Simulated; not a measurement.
## From a trial cell to the properties of RaF2 in the fluorite structure

The computed numbers are results of LDA, scalar-relativistic (no spin polarisation) in a plane-wave PAW code at 600 eV, 8×8×8 k-mesh, Gaussian smearing of 0.05 eV; PAW files: the program's generated set soft_2.

The start was a prototype's sites filled with these elements; the Crystallography Open Database holds the compound in this structure.

The first cell:

```
Ra F
1.0
     0.00000    3.26674    3.26674
     3.26674    0.00000    3.26674
     3.26674    3.26674    0.00000
Ra F
1 2
Direct
  0.00000 0.00000 0.00000
  0.25000 0.25000 0.25000
  0.75000 0.75000 0.75000
```

The runs in order:

```csv
run,level,k-mesh,kind,V (Å³/atom),P (GPa),E − E(final) (meV/atom),gap on the mesh (eV)
1,LDA,8×8×8,fixed cell,23.24,-6.5,70.3,5.46
2,LDA,8×8×8,fixed cell,22.23,-4.9,33.9,5.61
3,LDA,8×8×8,fixed cell,21.12,-2.6,7.4,5.77
4,LDA,8×8×8,fixed cell,20.34,-0.4,0.0,5.89
```

At this volume the pressure is -0.38 GPa; it isn't quite the equilibrium of this level of theory.

The final structure (symmetry read at 0.01 Å). Symmetry: Fm-3m, No. 225, cubic system. The conventional cell has a = 6.249 Å, b = 6.249 Å, c = 6.249 Å, α = 90.00°, β = 90.00°, γ = 90.00°. Ra (site symmetry m-3m) has 8 F at 2.71 Å as nearest neighbours. Around F (site symmetry -43m) lie 4 Ra at 2.71 Å. (Shells end 15 % past the nearest neighbour.)

```csv
atom,site,symmetry,x,y,z
Ra,4a,m-3m,0.0000,0.0000,0.0000
F,8c,-43m,0.2500,0.7500,0.7500
```

At the final geometry the gap, band path included, is 5.89 eV. The runs in the table took roughly 0.8 core-minutes.

**Reading the result.**

Within 0.6 eV of the edges the projected states are 92 % F 2p at the top of the valence band and 82 % Ra 7s at the bottom of the conduction band. Crossing the gap moves an electron from the anion's filled p shell to the metal's empty orbitals, as in ionic insulators.

Semilocal functionals underestimate band gaps, commonly by a third or more. No spin–orbit coupling, a notable omission for heavy elements.
